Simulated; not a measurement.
**How well does r²SCAN gap foretell HSE06 gap?**

Computed values for 9 crystals follow; one value of HSE06 gap is withheld.

Levels of theory: the r²SCAN gap: r²SCAN, on the r²SCAN cell; the HSE06 gap: HSE06, on the r²SCAN cell. The D4 dispersion term is added in values of the rows InSe.

Runs started from generated or typed cells of the structure named: β-Si3N4; GaN; TiO2; InSe; Si; AlN; YN. No claim is made that these are known or stable phases: Nb2O5 (C2/m, mS14); MgZn2O3 (P-3m1, hP6). Spin–orbit coupling is left out unless named; it moves the gap of Nb2O5 (C2/m, mS14), GaN, InSe, YN by under 0.05 eV.

```csv
crystal,r²SCAN gap (eV),HSE06 gap (eV)
"Nb2O5 (C2/m, mS14)",2.74,___
β-Si3N4,4.99,5.77
GaN (wurtzite),2.35,3.20
"MgZn2O3 (P-3m1, hP6)",2.62,3.76
TiO2 (Pbca),2.74,3.87
InSe (P6₃/mmc),0.89,1.21
Si (diamond type),0.77,1.14
AlN (wurtzite),4.88,5.60
YN (rock salt),0.58,1.10
```

### Question
Use the 8 complete rows to fit a straight line of HSE06 gap on r²SCAN gap, then estimate HSE06 gap for Nb2O5 (C2/m, mS14).

### Answer
Means: x̄ = 2.478, ȳ = 3.206. Sums of products about the means: Sxx = 21.23, Sxy = 23.14. Slope k = 23.14/21.23 = 1.09; intercept c = 3.206 − (1.09) × 2.478 = 0.505; r² = 0.98. For Nb2O5 (C2/m, mS14), x = 2.74, so y = 0.505 + (1.09) × 2.74 = 3.492, or 3.49 eV.

Check against the run. The calculation gives 3.72 eV, 7 % above the estimate. The fitted rows scatter by 0.29 eV (standard error of the fit), so this miss is within the scatter; the row farthest from the line is MgZn2O3 (P-3m1, hP6). The usual reason for the trend: both levels see the same bonding; the dearer one adds an opening that grows slowly with the gap. The line is a summary of these rows, no law.

Where several phases of a formula are at hand, those over 0.1 eV/atom above the lowest were not drawn (by r²SCAN where it compared them, else by the largest value; a layered or molecular lowest phase counts only with a dispersion term); other phases could lie lower still. Crystals of Pb, Bi, Tl or Hg, those whose gap spin–orbit coupling moves by over 0.3 eV, and those of Te, I or Sb with no such test at hand were not drawn. The rows are a sample with a lean to familiar crystals, kept because the fitted rows follow a line with r² over 0.75 in the expected sense, which many samples do not; the withheld row is never an end of the range. Limits of the draw: first gap over 0.2 eV; no magnets, V to Ni, Ru, Rh, Os or Ir; no unfamiliar magnets, and cubic perovskites only if shown or known to be stable. As a rule kept out of such tables: 4f compounds, open-shell compounds run without a Hubbard term, cells found unstable in the tests at hand, cells close to a higher symmetry, and runs set to a pressure or over 12 % in volume from the crystal's fullest run.
